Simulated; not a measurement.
AcAs (antiNiAs structure)

Computed with an electronic-structure code (plane waves, PAW, 600 eV cutoff): PBE, scalar-relativistic, no spin polarisation, Γ-centred 10×10×6 mesh, 0.05 eV Gaussian smearing. The datasets are the program's generated set soft_2.

```
Ac As
1.0
     4.42876    0.00000    0.00000
    -2.21438    3.83542    0.00000
     0.00000    0.00000    7.74688
Ac As
2 2
Direct
  0.33333 0.66667 0.25000
  0.66667 0.33333 0.75000
  0.00000 0.00000 0.00000
  0.00000 0.00000 0.50000
```

This is a trial structure made by placing the elements on a prototype's sites, so it needn't be the stable form.

The cell above was scaled in volume, and shape and atoms were relaxed at each volume within its symmetry. Energies are counted from the cell above.

The cell is relaxed to zero pressure at this level.

| V (Å³/atom) | ΔE (meV/atom) | P (GPa) |
| --- | --- | --- |
| 31.09 | 20.3 | 3.7 |
| 31.58 | 10.6 | 2.6 |
| 32.24 | 2.7 | 1.3 |
| 32.90 | 0.0 | 0.0 |
| 33.56 | 2.1 | -1.1 |
| 34.21 | 8.5 | -2.1 |
| 35.20 | 25.4 | -3.4 |
| 36.19 | 49.6 | -4.5 |

(1) What do the points give for the equilibrium volume, the bulk modulus and its pressure derivative (third-order Birch–Murnaghan)?

Answer:

(1) V0 = 32.92 Å³/atom, B0 = 58 GPa, B0′ = 4.1.

B0·V0 = 57.7 GPa × 32.92 Å³ = 11.86 eV/atom sets the scale: near the minimum ΔE ≈ ½ B0 V0 x², with x = V/V0 − 1, and a pressure of 0.6 GPa squeezes the volume by about 1 %. At the ends of the curve: x = −5.6 % predicts 18.4 meV/atom and the run gives 20.3; x = +9.9 % predicts 58.4 meV/atom and the run gives 49.6. The curve is steeper than the parabola on the compressed side and flatter on the expanded side: the bulk modulus rises with pressure.

Scalar-relativistic only: spin–orbit splittings of the heavy atoms' levels are missing. The run is a metal.

Wall time of the runs with 4 atoms in the input, where recorded: PBE fixed-volume relaxation (7 runs), 75 s to 2.4 min each; PBE single point, 2.3 min. They ran on 2 threads (processor not recorded). Each time covers all that its run computed. The program was a development build.
